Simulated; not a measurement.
With r²SCAN (plane waves, PAW), AlB$_{2}$Ru$_{2}$ in the orthorhombic phase (Cmmm; Al on 2a, Ru on 4j, B on 4i) relaxes to a = 2.933 Å, b = 12.744 Å, c = 2.813 Å. Its formation energy from the elements is -0.38 eV/atom, with no fitted shifts.

Electronic character: metallic (no gap).

The bulk modulus is 239 GPa. Bader charges are Al +1.92, Ru -0.79, B -0.17 e.

The start of the workflow was typed in or built on a structure type; neither database checked (COD, Materials Project) lists it. Its standing as an ambient phase is unchecked. The r²SCAN relaxation kept the symmetry of its start; whether a distortion lowers the energy is not shown. No spin polarisation was allowed. The volume moved by 17 % from the start of the relaxation. The references are the lowest solids computed at this level, not always the standard phases. Scalar-relativistic: spin–orbit coupling is off unless named, which matters more the heavier the elements.

Potentials: the earlier of the program's two PAW sets. The files were generated under PBE; for other functionals the program regenerates the frozen cores, and for LDA and PBEsol the local potential too.
